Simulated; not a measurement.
A run. Input:

Input:
```yaml
crystal:
  lattice:
    - [2.8272199002, 0.0, 0.0]
    - [-1.4136099501, 2.4484442556, 0.0]
    - [0.0, 0.0, 4.5956353929]
  atoms:
    - { symbol: Al, position: [0.6666666667, 0.3333333333, 0.75] }
    - { symbol: Al, position: [0.3333333333, 0.6666666667, 0.25] }
kpoints:
  mp_grid: { grid: [17, 17, 9] }
basis: { xc_grid: 2 }
hamiltonian:
  xc: lda
  pseudopotentials: { kind: paw }
scf:
  occupations: { method: gaussian, width: 0.1 }
relax:
  f_tol: 0.002
  max_steps: 60
  cell: { stress_tol: 0.015 }
output: { eigenvalues: true }
```

Output (shortened):

```
Pseudopotential: Al, paw, valence charge 3
Functional definition: SPW92
Crystal: 2 atoms, lattice volume = 31.812 Å³
Basis set: ecut = 420 eV, 615 PW (Γ), exchange–correlation on 40×40×64 points (8 copies of the dense FFT grid, shifted against one another)
Bands: 7, of which v1, the nominal top of the filled ones, is band 3 counted from 1 (2 counted from 0)
Symmetry: 24 space group operations
Space group: P63/mmc (ITA 194), of the structure as read, at distance tolerance 3.2e-5 Å
k-points: 165 of 2601
SCF iter   1: F=—  HF=-1025.695361 eV  |F-HF|=—  |Δ(HF+E_count)|=         —  Δρ=4.17e-3  dr2=6.01e-3  ethr=1.77e-3  ⟨swp⟩=5.3  Hψ=9561  notcnv=0
preconditioner: auto → none
SCF iter   2: F=—  HF=-1025.693925 eV  |F-HF|=—  |Δ(HF+E_count)|=   1.44e-3  Δρ=2.58e-3  dr2=2.40e-3  ethr=1.00e-4  ⟨swp⟩=1.0  Hψ=2477  notcnv=0
SCF iter   3: F=—  HF=-1025.692954 eV  |F-HF|=—  |Δ(HF+E_count)|=   9.71e-4  Δρ=1.15e-4  dr2=3.00e-6  ethr=4.01e-5  ⟨swp⟩=2.0  Hψ=1600  notcnv=0
SCF iter   4: F=—  HF=-1025.692951 eV  |F-HF|=—  |Δ(HF+E_count)|=   2.80e-6  Δρ=6.02e-6  dr2=1.00e-8  ethr=4.99e-8  ⟨swp⟩=1.9  Hψ=1471  notcnv=0
iter 5 did not close the SCF: its close was put off for the readings that it lacked (scf_convergence_deferred on its scf_iter line)
SCF iter   5: F=-1025.692951 eV  HF=-1025.692951 eV  |F-HF|=1.05e-11  |Δ(HF+E_count)|=   4.57e-9  Δρ=3.09e-7  dr2=2.54e-11  ethr=1.67e-10  ⟨swp⟩=2.2  Hψ=1625  notcnv=0
SCF iter   6: F=-1025.692951 eV  HF=-1025.692951 eV  |F-HF|=2.27e-13  |Δ(HF+E_count)|=  6.82e-12  Δρ=4.06e-8  dr2=2.08e-13  ethr=1.00e-12  ⟨swp⟩=1.8  Hψ=3590  notcnv=0
SCF 1 converged in 6 iterations: F = -1025.692951 eV  dr2 = 2.08e-13
relax step   1: F+E_penalty+E_count = -1025.69295135 eV  Δ(F+E_penalty+E_count) = +0.000e0 eV  max|allowed force component| = 1.099e-17 eV/Å  Δτ_max = 0.0000 Å  P = +0.137 GPa  Ω = 31.812 Å³  (6 SCF iters, dr2 threshold 1.00e-7 eV, accepted)
Crystal: 2 atoms, lattice volume = 31.869 Å³
iter 1 solved again at ethr=1.52e-8 eV; its pass at ethr=3.10e-3 eV (dr2=9.10e-7 eV) is discarded
SCF iter   1: F=—  HF=-1025.692950 eV  |F-HF|=—  |Δ(HF+E_count)|=         —  Δρ=5.53e-5  dr2=1.05e-6  ethr=1.52e-8  ⟨swp⟩=2.1  Hψ=10542  notcnv=0
preconditioner: auto → none
SCF iter   2: F=—  HF=-1025.692949 eV  |F-HF|=—  |Δ(HF+E_count)|=   8.76e-7  Δρ=2.53e-5  dr2=2.15e-7  ethr=1.52e-8  ⟨swp⟩=1.0  Hψ=1155  notcnv=0
SCF iter   3: F=-1025.692949 eV  HF=-1025.692949 eV  |F-HF|=1.32e-10  |Δ(HF+E_count)|=   2.64e-7  Δρ=5.60e-7  dr2=7.60e-11  ethr=1.16e-9  ⟨swp⟩=3.7  Hψ=3049  notcnv=0
SCF 2 converged in 3 iterations: F = -1025.692949 eV  dr2 = 7.60e-11
relax step   2: F+E_penalty+E_count = -1025.69294909 eV  Δ(F+E_penalty+E_count) = +2.256e-6 eV  max|allowed force component| = 4.626e-18 eV/Å  Δτ_max = 0.0000 Å  P = -0.010 GPa  Ω = 31.869 Å³  energy of the carried Pulay correction = -2.549e-5 eV  (3 SCF …
Crystal: 2 atoms, lattice volume = 31.869 Å³
iter 1 solved again at ethr=9.01e-10 eV; its pass at ethr=3.10e-3 eV (dr2=5.40e-8 eV) is discarded
SCF iter   1: F=—  HF=-1025.692975 eV  |F-HF|=—  |Δ(HF+E_count)|=         —  Δρ=3.53e-6  dr2=2.33e-10  ethr=9.01e-10  ⟨swp⟩=3.4  Hψ=13475  notcnv=0
preconditioner: auto → none
SCF iter   2: F=—  HF=-1025.692975 eV  |F-HF|=—  |Δ(HF+E_count)|=  3.58e-10  Δρ=1.76e-6  dr2=5.24e-11  ethr=3.89e-12  ⟨swp⟩=1.6  Hψ=1302  notcnv=0
SCF iter   3: F=-1025.692975 eV  HF=-1025.692975 eV  |F-HF|=4.55e-13  |Δ(HF+E_count)|=  5.96e-10  Δρ=4.29e-8  dr2=5.28e-14  ethr=1.00e-12  ⟨swp⟩=4.2  Hψ=4725  notcnv=0
SCF 3 converged in 3 iterations: F = -1025.692975 eV  dr2 = 5.28e-14
relax step   3: F+E_penalty+E_count = -1025.69297520 eV  Δ(F+E_penalty+E_count) = -2.610e-5 eV  max|allowed force component| = 1.156e-18 eV/Å  Δτ_max = 0.0000 Å  P = -0.008 GPa  Ω = 31.869 Å³  stress off target by 9.31e-3 GPa  SCF on the basis re-selected at …
basis re-selected at this cell: Δ(F+E_penalty+E_count) = -2.610e-5 eV, ΔP = +0.002 GPa vs the last step
the relaxation is at rest under the 24 symmetry operations that the run kept from its start: a minimum is not shown …
SCF converged after 3 iterations
Stability not checked: this state was not tested for a lower state beside it, because too few of the mixer's solves of this state at the end of the SCF gave a …
Free energy (F): -1025.692975 eV
Harris-Foulkes:  -1025.692975 eV  (|F-HF|=4.55e-13)
Internal energy: -1025.690203 eV  (E = F + TS)
E sigma→0 (E₀):  -1025.691589 eV
Entropy (-TS):   -0.002772 eV (-1.386 meV/atom)
Fermi energy:    8.120172 eV
--- Per-component energies (eV) ---
  E_band       = 21.649745
  E_kinetic    = 46.674440
  E_local      = 19.612897  (includes V_loc(G=0)·N_el)
  E_nonlocal   = 22.180872
  E_hartree    = 0.198691
  E_xc         = -79.133201
  E_vxc        = -59.164255  (∫ρ·V_xc dr)
  E_paw        = -886.592795  (= ΣΔE_a)
  E_vpaw       = -8.051583  (= ΣTr[D̂ρ^β])
  E_aug_tail   = -0.000008  (compensation charges beyond the density's cutoff)
  E_ewald      = -148.742532
  E_core_change = 0.111433  (= ΣΔE_core)
  E_smearing   = -0.002772  (= −TS)
  E_closure    =  0.000000  (closes the sum)
  Σ components = -1025.692975   (vs F -1025.692975, Δ=0.00e0)
  [band-id]    e_kinetic+e_local+e_nonlocal+2·e_hartree+e_vxc+e_vpaw+e_augmentation_tail = 21.649745   (vs E_band 21.649745, Δ=-1.66e-9)
--- Forces (eV/Å), atoms counted from 1 ---
  atom   1  Al     0.00000000     0.00000000     0.00000000
  atom   2  Al     0.00000000     0.00000000     0.00000000
  max |Σ_I F_I| component: 2.31e-18 eV/Å
--- Stress (GPa, compression-positive) ---
       -0.007386       0.000000       0.000000
        0.000000      -0.007386       0.000000
        0.000000       0.000000      -0.009307
  P = ⅓ Tr σ = -0.0080 GPa (-0.080 kbar)
--- Band table (eV; the first three rows and the last of 165) ---
  k-point 0: bands = ["-3.2391", "3.4483", "3.7061", "18.7477", "18.7477", "19.1075", "19.1075"]
  k-point 1: bands = ["-3.1530", "2.1672", "5.1369", "18.8126", "18.8126", "19.1796", "19.1796"]
  k-point 2: bands = ["-2.8948", "0.9199", "6.8335", "17.1334", "19.0062", "19.0062", "19.3925"]
  k-point 164: bands = ["5.3268", "5.4526", "6.2541", "6.5598", "7.3446", "7.8773", "17.6758"]
--- Relaxed structure (2 steps of the walk, 2 accepted, 1 SCFs on fresh bases) ---
  F+E_penalty+E_count = -1025.69297520 eV   max|allowed force component| = 1.156e-18 eV/Å   (the final SCF, on the basis selected at the relaxed cell)
  cell:  # Å, volume = 31.8690 Å³
    - [2.8286264025182795, 0.0, 0.0]
    - [-1.4143132012591397, 2.449662322396217, 0.0]
    - [0.0, 0.0, 4.599248473400556]
  atoms:
    - { symbol: Al, position: [0.6666666666666666, 0.3333333333333333, 0.7499999999999999] }
    - { symbol: Al, position: [0.3333333333333333, 0.6666666666666666, 0.24999999999999997] }
```

Cost: about 9 core-seconds (a rough figure) on shared cores.

Space group P6_3/mmc (hcp (Mg type)). The first step of the workflow began from a Materials Project structure, measured or hypothetical; the Crystallography Open Database copy checked does not list it. It is not the phase usual at ambient conditions (space group No. 225). Symmetry was held in the LDA relaxation; whether a distortion lowers the energy is not shown.

Potentials: the later of the program's two PAW sets.

The program is a plane-wave DFT code.
